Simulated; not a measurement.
HfTe2 in space group R-3m (No. 166; Hf on 3a, Te on 6c), DFT-PBE+D3(BJ) with PAW potentials, all energies at zero smearing, with the estimated change up to a 700 eV cutoff added, with one set of potentials and settings (totals compare only within such a set). Cell of 3 atoms (1 Hf, 2 Te): -29686.025 eV.

| element | reference phase | E (eV/atom) |
|---|---|---|
| Hf | P6_3/mmc, 2 atoms in the cell | -15722.6631 |
| Te | P3_221, 3 atoms in the cell | -6980.4930 |

Formation energy per atom, worked out: (-29686.025 − 1×(-15722.6631) − 2×(-6980.4930))/3 = -0.792 eV/atom (-76 kJ per mol of atoms), at 0 K, without zero-point energy or fitted corrections.

A made-up cell: these elements were put on the sites of a structure type; neither database checked (COD, Materials Project) lists it. Whether it is the stable phase at ambient conditions was not checked. The PBE+D3(BJ) relaxation kept the symmetry of its start; whether a distortion lowers the energy is not shown. No spin polarisation was allowed. The references are the lowest solids computed at this level, not always the standard phases. Spin–orbit coupling is left out wherever it is not named.

Potentials: the earlier of the program's two PAW sets.
